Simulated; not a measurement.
All numbers below come from DFT PBE, scalar-relativistic, plane waves, PAW. Cutoff 420 eV, Γ-centred meshes of about 0.25 Å⁻¹ or finer for metals and 0.3 Å⁻¹ for insulators (2π included), Gaussian smearing. No spin polarisation.

A search for Zr2Te3O relaxed 24 candidates briefly (structure types from databases with the species swapped and random cells on Wyckoff sites, of up to 6 atoms) and refined the best few, then tested the leader with random kicks.

Formation energies are uncorrected and refer to the elements' standard structures at the same level (O₂ as a molecule).

Task: What did the search find?

Result: Space group Cm (No. 8), monoclinic, a = 8.333 Å, b = 8.206 Å, c = 6.372 Å, β = 130.2°. Zr on its first site is surrounded by 1 O at 2.04 Å and 5 Te at 2.79–2.98 Å; around Zr on its second site lie 1 O at 1.90 Å and 5 Te at 2.97–3.10 Å; Te on a site of symmetry 1 is surrounded by 4 Zr at 2.89–3.10 Å; Te on a site of symmetry m is surrounded by 1 Zr at 2.79 Å and 1 Zr at 3.04 Å; around O lie 1 Zr at 1.90 Å and 1 Zr at 2.04 Å. It came from a random cell (Immm), after a further fall when its atoms were moved at random. Its energy over the elements is −1.14 eV/atom, and it has no gap on the mesh. Its phonons weren't computed.

```
Zr Te O
1.0
     4.16644   -4.10299    0.00000
     4.16644    4.10299    0.00000
    -4.11612    0.00000    4.86412
Zr Te O
2 3 1
Direct
  0.69657 0.69657 0.43278
  0.33704 0.33704 0.62641
  0.74583 0.21933 0.46347
  0.21933 0.74583 0.46347
  0.99776 0.99776 0.00466
  0.50831 0.50831 0.01455
```

Spin–orbit coupling, which can matter for Te, is left out. The reference form of Te is held partly by dispersion forces, which this level lacks. The runs of the search kept here took about 190 CPU minutes on Intel(R) Xeon(R) 6975P-C (Granite Rapids), a shared host. Some types were kept out of the candidates beforehand, so the set may lack a known form.
